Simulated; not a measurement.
Input file for the program:

Input:
```yaml
crystal:
  lattice:
    - [5.1064402403, 0.0, 0.0]
    - [0.0, 3.7809281229, 0.0]
    - [0.0, 0.0, 7.1868317184]
  atoms:
    - { symbol: Ni, position: [0.1704386108, 0.75, 0.4395197238] }
    - { symbol: Ni, position: [0.8295613892, 0.25, 0.5604802762] }
    - { symbol: Ni, position: [0.3295613892, 0.25, 0.9395197238] }
    - { symbol: Ni, position: [0.6704386108, 0.75, 0.0604802762] }
    - { symbol: Ni, position: [0.543738518, 0.75, 0.7067780574] }
    - { symbol: Ni, position: [0.456261482, 0.25, 0.2932219426] }
    - { symbol: Ni, position: [0.956261482, 0.25, 0.2067780574] }
    - { symbol: Ni, position: [0.043738518, 0.75, 0.7932219426] }
    - { symbol: Ge, position: [0.2129198848, 0.75, 0.1135917158] }
    - { symbol: Ge, position: [0.7870801152, 0.25, 0.8864082842] }
    - { symbol: Ge, position: [0.2870801152, 0.25, 0.6135917158] }
    - { symbol: Ge, position: [0.7129198848, 0.75, 0.3864082842] }
kpoints:
  mp_grid: { grid: [8, 11, 6] }
hamiltonian:
  xc: r2scan
  pseudopotentials: { kind: paw }
scf:
  occupations: { method: gaussian, width: 0.05 }
relax:
  f_tol: 0.01
  max_steps: 60
  cell: { stress_tol: 0.03 }
output: { eigenvalues: true }
```

Output (shortened):

```
Pseudopotential: Ni, paw, valence charge 18
Pseudopotential: Ge, paw, valence charge 14
Functional definition: r2SCAN
Crystal: 12 atoms, lattice volume = 138.757 Å³
Basis set: ecut = 500 eV, 3529 PW (Γ), exchange–correlation on 160×120×216 points (64 copies of the dense FFT grid, shifted against one another)
Bands: 120, of which v1, the nominal top of the filled ones, is band 100 counted from 1 (99 counted from 0)
Symmetry: 8 space group operations
Space group: Pnma (ITA 62), of the structure as read, at distance tolerance 5.2e-5 Å
k-points: 120 of 528
SCF iter   1: F=—  HF=-63976.545088 eV  |F-HF|=—  |Δ(HF+E_count)|=         —  Δρ=2.59e-2  dr2=6.12e-1  dr2_τ=3.69e-1  ethr=1.77e-3  ⟨swp⟩=5.8  Hψ=49304  notcnv=0  defer=413
preconditioner: auto → Kerker (q_TF=auto, 2.900 Å⁻¹)
SCF iter   2: F=—  HF=-63977.081496 eV  |F-HF|=—  |Δ(HF+E_count)|=   5.36e-1  Δρ=1.58e-2  dr2=2.28e-1  dr2_τ=5.58e-3  ethr=3.06e-4  ⟨swp⟩=3.0  Hψ=28904  notcnv=0  defer=1602
SCF iter   3: F=—  HF=-63977.079665 eV  |F-HF|=—  |Δ(HF+E_count)|=   1.83e-3  Δρ=1.91e-2  dr2=3.80e-1  dr2_τ=1.54e-3  ethr=1.14e-4  ⟨swp⟩=3.0  Hψ=24508  notcnv=0  defer=1602
SCF iter   4: F=—  HF=-63977.052440 eV  |F-HF|=—  |Δ(HF+E_count)|=   2.72e-2  Δρ=5.26e-3  dr2=2.74e-2  dr2_τ=1.95e-4  ethr=1.14e-4  ⟨swp⟩=2.0  Hψ=16127  notcnv=0  defer=1602
SCF iter   5: F=—  HF=-63977.047923 eV  |F-HF|=—  |Δ(HF+E_count)|=   4.52e-3  Δρ=1.82e-3  dr2=1.72e-3  dr2_τ=5.71e-5  ethr=1.37e-5  ⟨swp⟩=2.0  Hψ=22137  notcnv=0  defer=1600
SCF iter   6: F=—  HF=-63977.049166 eV  |F-HF|=—  |Δ(HF+E_count)|=   1.24e-3  Δρ=8.60e-4  dr2=4.53e-4  dr2_τ=9.39e-6  ethr=8.61e-7  ⟨swp⟩=2.0  Hψ=22634  notcnv=0  defer=1600
SCF iter   7: F=—  HF=-63977.049721 eV  |F-HF|=—  |Δ(HF+E_count)|=   5.55e-4  Δρ=2.32e-4  dr2=6.20e-5  dr2_τ=1.35e-6  ethr=2.26e-7  ⟨swp⟩=2.0  Hψ=24720  notcnv=0  defer=1600
SCF iter   8: F=—  HF=-63977.049740 eV  |F-HF|=—  |Δ(HF+E_count)|=   1.91e-5  Δρ=1.06e-4  dr2=1.29e-5  dr2_τ=7.95e-8  ethr=3.10e-8  ⟨swp⟩=2.4  Hψ=20827  notcnv=0  defer=1600
SCF iter  13: F=-63977.049741 eV  HF=-63977.049741 eV  |F-HF|=2.82e-8  |Δ(HF+E_count)|=   3.97e-9  Δρ=5.54e-6  dr2=3.12e-8  dr2_τ=1.97e-10  ethr=5.00e-11  ⟨swp⟩=3.9  Hψ=41845  notcnv=0
SCF 1 converged in 13 iterations: F = -63977.049741 eV  dr2 = 3.12e-8
relax step   1: F+E_penalty+E_count = -63977.04974099 eV  Δ(F+E_penalty+E_count) = +0.000e0 eV  max|allowed force component| = 8.001e-3 eV/Å  Δτ_max = 0.0000 Å  P = -0.048 GPa  Ω = 138.757 Å³  (13 SCF iters, dr2 threshold 1.00e-7 eV, accepted)
Crystal: 12 atoms, lattice volume = 138.723 Å³
iter 1 solved again at ethr=1.02e-8 eV; its pass at ethr=3.10e-3 eV (dr2=2.03e-5 eV) is discarded
SCF iter   1: F=—  HF=-63977.049815 eV  |F-HF|=—  |Δ(HF+E_count)|=         —  Δρ=1.27e-4  dr2=2.01e-5  dr2_τ=1.25e-4  ethr=1.02e-8  ⟨swp⟩=3.3  Hψ=63847  notcnv=0
preconditioner: auto → Kerker (q_TF=auto, 2.900 Å⁻¹)
SCF iter   2: F=—  HF=-63977.049928 eV  |F-HF|=—  |Δ(HF+E_count)|=   1.13e-4  Δρ=7.43e-5  dr2=3.97e-6  dr2_τ=1.16e-7  ethr=1.00e-8  ⟨swp⟩=2.0  Hψ=26402  notcnv=0
SCF iter   3: F=—  HF=-63977.049928 eV  |F-HF|=—  |Δ(HF+E_count)|=   4.61e-7  Δρ=6.78e-5  dr2=4.02e-6  dr2_τ=4.06e-8  ethr=1.98e-9  ⟨swp⟩=2.0  Hψ=26397  notcnv=0
SCF iter   4: F=—  HF=-63977.049928 eV  |F-HF|=—  |Δ(HF+E_count)|=   3.08e-7  Δρ=4.39e-5  dr2=2.21e-6  dr2_τ=2.14e-8  ethr=1.98e-9  ⟨swp⟩=2.0  Hψ=18679  notcnv=0
SCF iter   5: F=—  HF=-63977.049928 eV  |F-HF|=—  |Δ(HF+E_count)|=   1.02e-7  Δρ=1.96e-5  dr2=4.59e-7  dr2_τ=4.80e-9  ethr=1.10e-9  ⟨swp⟩=1.3  Hψ=14468  notcnv=0
SCF iter   6: F=—  HF=-63977.049928 eV  |F-HF|=—  |Δ(HF+E_count)|=   1.50e-8  Δρ=1.13e-5  dr2=1.23e-7  dr2_τ=9.05e-10  ethr=2.29e-10  ⟨swp⟩=1.1  Hψ=14410  notcnv=0
SCF iter   7: F=-63977.049928 eV  HF=-63977.049928 eV  |F-HF|=5.60e-10  |Δ(HF+E_count)|=   7.88e-9  Δρ=1.92e-6  dr2=5.64e-9  dr2_τ=1.17e-10  ethr=5.73e-11  ⟨swp⟩=4.0  Hψ=50863  notcnv=0
SCF 2 converged in 7 iterations: F = -63977.049928 eV  dr2 = 5.64e-9
relax step   2: F+E_penalty+E_count = -63977.04992781 eV  Δ(F+E_penalty+E_count) = -1.868e-4 eV  max|allowed force component| = 6.161e-3 eV/Å  Δτ_max = 0.0006 Å  P = -0.014 GPa  Ω = 138.723 Å³  energy of the carried Pulay correction = +3.576e-5 eV  (7 SCF …
Crystal: 12 atoms, lattice volume = 138.713 Å³
iter 1 solved again at ethr=3.48e-8 eV; its pass at ethr=3.10e-3 eV (dr2=6.97e-5 eV) is discarded
SCF iter   1: F=—  HF=-63977.049752 eV  |F-HF|=—  |Δ(HF+E_count)|=         —  Δρ=2.37e-4  dr2=6.87e-5  dr2_τ=3.09e-4  ethr=3.48e-8  ⟨swp⟩=2.2  Hψ=54409  notcnv=0
preconditioner: auto → Kerker (q_TF=auto, 2.900 Å⁻¹)
SCF iter   2: F=—  HF=-63977.050053 eV  |F-HF|=—  |Δ(HF+E_count)|=   3.01e-4  Δρ=1.34e-4  dr2=1.40e-5  dr2_τ=3.80e-7  ethr=3.43e-8  ⟨swp⟩=2.0  Hψ=26400  notcnv=0
SCF iter   3: F=—  HF=-63977.050041 eV  |F-HF|=—  |Δ(HF+E_count)|=   1.22e-5  Δρ=1.92e-4  dr2=4.16e-5  dr2_τ=1.83e-7  ethr=7.01e-9  ⟨swp⟩=2.0  Hψ=26398  notcnv=0  recentre
SCF iter   4: F=—  HF=-63977.050039 eV  |F-HF|=—  |Δ(HF+E_count)|=   2.32e-6  Δρ=8.49e-5  dr2=7.98e-6  dr2_τ=8.92e-8  ethr=7.01e-9  ⟨swp⟩=2.0  Hψ=18553  notcnv=0
SCF iter   5: F=—  HF=-63977.050038 eV  |F-HF|=—  |Δ(HF+E_count)|=   4.46e-7  Δρ=2.63e-5  dr2=7.31e-7  dr2_τ=5.23e-9  ethr=3.99e-9  ⟨swp⟩=1.0  Hψ=14400  notcnv=0
SCF iter   6: F=—  HF=-63977.050039 eV  |F-HF|=—  |Δ(HF+E_count)|=   7.34e-8  Δρ=3.14e-5  dr2=7.86e-7  dr2_τ=6.76e-9  ethr=3.65e-10  ⟨swp⟩=2.0  Hψ=25447  notcnv=0
SCF iter   7: F=-63977.050038 eV  HF=-63977.050038 eV  |F-HF|=3.32e-9  |Δ(HF+E_count)|=   1.42e-7  Δρ=4.52e-6  dr2=1.53e-8  dr2_τ=6.36e-10  ethr=1.60e-11  ⟨swp⟩=4.0  Hψ=65122  notcnv=0
SCF 3 converged in 7 iterations: F = -63977.050038 eV  dr2 = 1.53e-8
relax step   3: F+E_penalty+E_count = -63977.05003837 eV  Δ(F+E_penalty+E_count) = -1.106e-4 eV  max|allowed force component| = 1.205e-3 eV/Å  Δτ_max = 0.0014 Å  P = -0.024 GPa  Ω = 138.713 Å³  energy of the carried Pulay correction = +4.457e-5 eV  (7 SCF …
Crystal: 12 atoms, lattice volume = 138.713 Å³
iter 1 solved again at ethr=9.50e-8 eV; its pass at ethr=3.10e-3 eV (dr2=1.90e-4 eV) is discarded
SCF iter   1: F=—  HF=-63977.049992 eV  |F-HF|=—  |Δ(HF+E_count)|=         —  Δρ=5.83e-6  dr2=1.83e-8  dr2_τ=2.62e-8  ethr=9.50e-8  ⟨swp⟩=4.0  Hψ=92614  notcnv=0
preconditioner: auto → Kerker (q_TF=auto, 2.900 Å⁻¹)
SCF iter   2: F=—  HF=-63977.050001 eV  |F-HF|=—  |Δ(HF+E_count)|=   8.58e-6  Δρ=3.58e-6  dr2=9.09e-9  dr2_τ=8.26e-10  ethr=9.17e-12  ⟨swp⟩=3.1  Hψ=37534  notcnv=0
SCF iter   3: F=—  HF=-63977.050001 eV  |F-HF|=—  |Δ(HF+E_count)|=   1.17e-8  Δρ=7.66e-6  dr2=6.14e-8  dr2_τ=2.49e-10  ethr=4.55e-12  ⟨swp⟩=2.0  Hψ=25595  notcnv=0  recentre
SCF iter   4: F=—  HF=-63977.050001 eV  |F-HF|=—  |Δ(HF+E_count)|=   2.98e-9  Δρ=1.20e-6  dr2=1.90e-9  dr2_τ=3.54e-11  ethr=4.55e-12  ⟨swp⟩=2.0  Hψ=19255  notcnv=0
SCF iter   5: F=—  HF=-63977.050001 eV  |F-HF|=—  |Δ(HF+E_count)|=  1.96e-10  Δρ=8.79e-7  dr2=8.93e-10  dr2_τ=8.93e-12  ethr=1.00e-12  ⟨swp⟩=2.0  Hψ=17603  notcnv=0
SCF iter   6: F=—  HF=-63977.050001 eV  |F-HF|=—  |Δ(HF+E_count)|=  9.46e-11  Δρ=7.00e-7  dr2=4.68e-10  dr2_τ=8.38e-12  ethr=1.00e-12  ⟨swp⟩=2.0  Hψ=18358  notcnv=0
SCF iter   7: F=-63977.050001 eV  HF=-63977.050001 eV  |F-HF|=1.46e-11  |Δ(HF+E_count)|=  2.91e-11  Δρ=1.68e-7  dr2=2.45e-11  dr2_τ=4.74e-13  ethr=1.00e-12  ⟨swp⟩=4.0  Hψ=64666  notcnv=0
SCF 4 converged in 7 iterations: F = -63977.050001 eV  dr2 = 2.45e-11
relax step   4: F+E_penalty+E_count = -63977.05000084 eV  Δ(F+E_penalty+E_count) = +3.753e-5 eV  max|allowed force component| = 1.272e-3 eV/Å  Δτ_max = 0.0000 Å  P = -0.024 GPa  Ω = 138.713 Å³  stress off target by 2.84e-2 GPa  SCF on the basis re-selected at …
basis re-selected at this cell: Δ(F+E_penalty+E_count) = +3.753e-5 eV, ΔP =  0.000 GPa vs the last step
the relaxation is at rest under the 8 symmetry operations that the run kept from its start: a minimum is not shown …
SCF converged after 7 iterations
Free energy (F): -63977.050001 eV
Harris-Foulkes:  -63977.050001 eV  (|F-HF|=1.46e-11)
Internal energy: -63977.042948 eV  (E = F + TS)
E sigma→0 (E₀):  -63977.046474 eV
Entropy (-TS):   -0.007053 eV (-0.588 meV/atom)
Fermi energy:    17.956095 eV
--- Per-component energies (eV) ---
  E_band       = -2630.533789
  E_kinetic    = 2734.772554
  E_local      = -35788.467694  (includes V_loc(G=0)·N_el)
  E_nonlocal   = 6850.808324
  E_hartree    = 15288.371043
  E_xc         = -911.814610
  E_vxc        = -1215.963576  (∫ρ·V_xc dr)
  E_paw        = -21337.008350  (= ΣΔE_a)
  E_vpaw       = -5873.784253  (= ΣTr[D̂ρ^β])
  E_aug_tail   = 0.001910  (compensation charges beyond the density's cutoff)
  E_vtau       = 85.356091  (kinetic-family band-sum trace: ∫τ·v_τ [+ j·A + Jᵃ·Aᵃ] dr)
  E_ewald      = -30806.962512
  E_core_change = -6.743612  (= ΣΔE_core)
  E_smearing   = -0.007053  (= −TS)
  E_closure    =  0.000000  (closes the sum)
  Σ components = -63977.050001   (vs F -63977.050001, Δ=0.00e0)
  [band-id]    e_kinetic+e_local+e_nonlocal+2·e_hartree+e_vxc+e_vpaw+e_augmentation_tail+e_vtau = -2630.534559   (vs E_band -2630.533789, Δ=-7.70e-4)
--- Forces (eV/Å), atoms counted from 1 ---
  atom   1  Ni     0.00010546     0.00000000    -0.00127165
  atom   2  Ni    -0.00010546     0.00000000     0.00127165
  atom   3  Ni    -0.00010546     0.00000000    -0.00127165
  atom   4  Ni     0.00010546     0.00000000     0.00127165
  atom   5  Ni    -0.00112021     0.00000000     0.00048033
  atom   6  Ni     0.00112021     0.00000000    -0.00048033
  atom   7  Ni     0.00112021     0.00000000     0.00048033
  atom   8  Ni    -0.00112021     0.00000000    -0.00048033
  atom   9  Ge    -0.00052087     0.00000000    -0.00046545
  atom  10  Ge     0.00052087     0.00000000     0.00046545
  atom  11  Ge     0.00052087     0.00000000    -0.00046545
  atom  12  Ge    -0.00052087     0.00000000     0.00046545
  max |Σ_I F_I| component: 2.60e-18 eV/Å
--- Stress (GPa, compression-positive) ---
       -0.026877       0.000000       0.000000
        0.000000      -0.028448       0.000000
        0.000000       0.000000      -0.018103
  P = ⅓ Tr σ = -0.0245 GPa (-0.245 kbar)
--- Band table (eV; the first three rows and the last of 120) ---
  k-point 0: bands = ["-89.0649", "-89.0646", "-89.0610", "-89.0610", "-88.9148", "-88.9146", "-88.9093", "-88.9093", "-48.0675", "-48.0657", "-48.0637", "-48.0603", "-48.0299", "-48.0227", "-48.0073", "-48.0019", "-47.9647", "-47.9617", "-47.9408", …
  k-point 1: bands = ["-89.0649", "-89.0646", "-89.0610", "-89.0610", "-88.9148", "-88.9146", "-88.9093", "-88.9093", "-48.0675", "-48.0660", "-48.0633", "-48.0605", "-48.0295", "-48.0233", "-48.0068", "-48.0022", "-47.9645", "-47.9619", "-47.9406", …
  k-point 2: bands = ["-89.0648", "-89.0647", "-89.0610", "-89.0610", "-88.9148", "-88.9147", "-88.9093", "-88.9093", "-48.0673", "-48.0665", "-48.0625", "-48.0609", "-48.0284", "-48.0249", "-48.0056", "-48.0030", "-47.9640", "-47.9625", "-47.9403", …
  k-point 119: bands = ["-89.0630", "-89.0630", "-89.0625", "-89.0625", "-88.9121", "-88.9121", "-88.9121", "-88.9121", "-48.0652", "-48.0652", "-48.0642", "-48.0642", "-48.0187", "-48.0187", "-48.0164", "-48.0164", "-47.9576", "-47.9576", "-47.9561", …
--- Relaxed structure (3 steps of the walk, 3 accepted, 1 SCFs on fresh bases) ---
  F+E_penalty+E_count = -63977.05000084 eV   max|allowed force component| = 1.272e-3 eV/Å   (the final SCF, on the basis selected at the relaxed cell)
  cell:  # Å, volume = 138.7134 Å³
    - [5.103035159730221, 0.0, 0.0]
    - [0.0, 3.7861205234065705, 0.0]
    - [0.0, 1.4207099778728987e-19, 7.179521267290526]
  atoms:
    - { symbol: Ni, position: [0.17055868721461914, 0.7500000000000001, 0.43971716247804815] }
    - { symbol: Ni, position: [0.8294413127853809, 0.25, 0.5602828375219517] }
    - { symbol: Ni, position: [0.3294413127853808, 0.25, 0.9397171624780482] }
    - { symbol: Ni, position: [0.6705586872146191, 0.7500000000000001, 0.06028283752195183] }
    - { symbol: Ni, position: [0.5437406311972017, 0.7500000000000001, 0.706816474537412] }
    - { symbol: Ni, position: [0.45625936880279816, 0.25, 0.29318352546258786] }
    - { symbol: Ni, position: [0.9562593688027982, 0.25, 0.20681647453741211] }
    - { symbol: Ni, position: [0.04374063119720181, 0.7500000000000001, 0.7931835254625879] }
    - { symbol: Ge, position: [0.21259551609466507, 0.7500000000000001, 0.11348710253690317] }
    - { symbol: Ge, position: [0.7874044839053348, 0.25, 0.8865128974630967] }
    - { symbol: Ge, position: [0.2874044839053349, 0.25, 0.6134871025369032] }
    - { symbol: Ge, position: [0.712595516094665, 0.7500000000000001, 0.38651289746309686] }
```

Cost: around 15 core-minutes (rough) on shared cores.

The first step of the workflow began from a Materials Project structure, measured or hypothetical; the Crystallography Open Database copy checked does not list it. Its standing as an ambient phase is unchecked. The cell was relaxed with r²SCAN under the symmetry of its start; whether a distortion lowers the energy is not shown. No spin polarisation was allowed. Scalar-relativistic: spin–orbit coupling is off unless named, which matters more the heavier the elements.

Potentials: the later of the program's two PAW sets.

The program is a plane-wave DFT code.
